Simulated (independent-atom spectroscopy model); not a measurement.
# X-ray reflectivity of MoSe₂ / AlN / GaN

Calculated: specular X-ray reflectivity by Parratt recursion with Névot-Croce roughness and Henke factors; no beam divergence or background; θ is the grazing angle of incidence, not 2θ. Photon energy 17479.3 eV; layers from the top.

| layer | density (g/cm³) | thickness (nm) | roughness of its top (nm) |
| --- | --- | --- | --- |
| MoSe₂ | 6.32 | 28.7 | 0.92 |
| AlN | 2.79 | 22.7 | 0.27 |
| GaN | 6.15 | substrate | 0.25 |

```csv
θ (°),log₁₀ R
0.06,-0.02
0.07,-0.02
0.08,-0.03
0.09,-0.03
0.1,-0.04
0.11,-0.04
0.12,-0.05
0.13,-0.07
0.14,-0.09
0.15,-0.18
0.16,-0.28
0.17,-1.63
0.18,-0.67
0.19,-0.91
0.2,-1.79
0.21,-1.49
0.22,-2.09
0.23,-1.55
0.24,-1.32
0.25,-1.73
0.26,-4.48
0.27,-2.00
0.28,-1.99
0.29,-2.45
0.3,-2.20
0.31,-2.14
0.32,-2.80
0.33,-3.00
0.34,-2.26
0.35,-2.28
0.36,-2.83
0.37,-3.32
0.38,-2.97
0.39,-3.52
0.4,-3.57
0.41,-2.70
0.42,-2.58
0.43,-2.93
0.44,-4.27
0.45,-3.77
0.46,-3.65
0.47,-4.64
0.48,-3.40
0.49,-3.03
0.5,-3.12
0.51,-3.64
0.52,-3.87
0.53,-3.58
0.54,-3.82
0.55,-4.55
0.56,-3.82
0.57,-3.57
0.58,-3.75
0.59,-3.93
0.6,-3.69
0.61,-3.64
0.62,-3.99
0.63,-5.20
0.64,-4.62
0.65,-4.31
```

The reflectivity stays below one half from 0.17° on. Away from its ends the grid shows 14 minima deeper than 0.02 in log₁₀ R, and log₁₀ R is -4.3 at 0.65°. Above the critical angle this step would barely resolve the fastest fringes.
